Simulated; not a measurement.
LiCl (wurtzite, P6_3mc) under volume change, the unnamed program at the LDA level (PAW), shape and atoms relaxed at each volume.

```csv
V (Å³/atom),E − E(relaxed) (meV/atom),P (GPa),gap on the k-mesh (eV)
17.177,16.9,3.48,6.22
17.743,7.1,2.12,6.09
18.309,1.7,0.98,5.97
18.875,0.0,0.00,5.86
19.442,1.5,-0.84,5.75
20.008,5.8,-1.55,5.65
20.574,12.4,-2.16,5.56
```

**Question.** What does a third-order Birch–Murnaghan fit give for V₀, B₀ and B′?

**Answer.** V₀ = 18.87 Å³/atom, B₀ = 30.1 GPa, B′ = 4.3.

**Question.** How does the gap respond to pressure near equilibrium?

**Answer.** dE_g/d ln V ≈ -3.6 eV, so dE_g/dP = −(dE_g/d ln V)/B₀ ≈ 120 meV/GPa (for the gap sampled on this mesh).

The workflow started from a Materials Project entry (that database holds measured and hypothetical structures alike); the Crystallography Open Database copy checked does not list it. It is not the phase usual at ambient conditions (space group No. 225). The cell was relaxed with LDA under the symmetry of its start; phonons on a q-mesh show no instability.

Potentials: the later of the program's two PAW sets.
